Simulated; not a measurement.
**ThTe in the PtS-type structure**

Level of theory: DFT, PBEsol, scalar-relativistic, no spin polarisation; plane waves to 420 eV with PAW datasets, Γ-centred 8×8×4 mesh, 0.05 eV Gaussian smearing; PAW files: the program's generated set soft_2.

```yaml
crystal:
  lattice:
    - [3.86614, 0.00000, 0.00000]
    - [0.00000, 3.86614, 0.00000]
    - [0.00000, 0.00000, 9.77238]
  atoms:
    - { symbol: Th, position: [0.00000, 0.50000, 0.00000] }
    - { symbol: Th, position: [0.50000, 0.00000, 0.50000] }
    - { symbol: Te, position: [0.00000, 0.00000, 0.25000] }
    - { symbol: Te, position: [0.00000, 0.00000, 0.75000] }
```

The start was a prototype's sites filled with these elements. The Crystallography Open Database lists the compound in space group Pm-3m, so this is a trial structure.

At this volume the pressure is -0.76 GPa; it isn't quite the equilibrium of this level of theory.

Path: Γ–X–M–Γ–Z–R–A–Z | X–R | M–A, with Γ = (0.000, 0.000, 0.000), X = (0.000, 0.500, 0.000), M = (0.500, 0.500, 0.000), Z = (0.000, 0.000, 0.500), R = (0.000, 0.500, 0.500), A = (0.500, 0.500, 0.500) in reciprocal vectors of the calculation's cell.

Task: Is it a metal or an insulator, and if it has a gap, where are the band edges on this path?

Result: A metal: bands cross the Fermi level.

Bands as a text map, energy in eV from the Fermi level (dashes), each leg drawn with the same width:
```
  1.71 |*******************************************************************
  1.50 |******************* *******************      ******************    
  1.29 |***** **********************  ***************  *  *****************
  1.07 |********  **** ***  **************** *  ***** ************* **   **
  0.86 | **  ***** ***** **** ***        **** **     **   **********       
  0.64 |*   *   ***      **  *          *    * *     *      **      *      
  0.43 |   **     *        *            **   **     * *       **     **    
  0.21 | **      ***      * *          *  ***** *               ***    *   
  0.00 |*-----***-------**---***-------*-----*****-*-*-*--***-----------*--
 -0.21 |   * *    ***    **     ***   *     *  * ****        ***         **
 -0.43 |    *    *     ** **       ****  *** *  **    * **      ***     ** 
 -0.64 |  *        **** *          *   **  *                    ********   
 -0.86 |   ******   ****   **    **     *****          *  ************     
 -1.07 |**** ** *           ******    ***** *                              
 -1.29 |**  * ***          * ***  **** *                *******            
 -1.50 |** ***   *         *******************          **     ****        
 -1.71 | ***     *        * *   *******       *          *                 
 -1.93 |***       *  **    *****     *                 **          **      
 -2.14 |* **       *   * * * *        *    *  **      **         **  **    
 -2.36 |            *      *          **  * *        *         **      *   
 -2.57 |**  *     ***   * *  **          *      *             *         *  
 -2.79 |   *         * *  * *  *        *    * *    * *      *           * 
 -3.00 |  *  *    *  *****      *      **        ***        *      ***    *
 -3.21 |      *    **      *             *    * **   *     *          ** * 
 -3.43 |   **  *** *     *       *        *    ******     *             ***
 -3.64 |    * *****      **       *    *   **** *         **   ****    *   
 -3.86 |     *  *** *   **         *  * *      * * ****     ***       *    
 -4.07 |      **   ****** *         **        *  **    ***** *     ********
        Γ      X      M      Γ      Z      R      A      ZX       RM      A
```

A formal count (Th⁴⁺, Te²⁻) leaves 2 electrons a formula unit beyond the anions' closed shells. They go into the bands above the anion p states, which fits the metal found.

Spin–orbit coupling, which matters for such heavy elements, is left out.

Timing: the PBEsol single point behind this (4 atoms in its input) took 18 s of wall time on 4 threads (processor not recorded). The program was a development build.
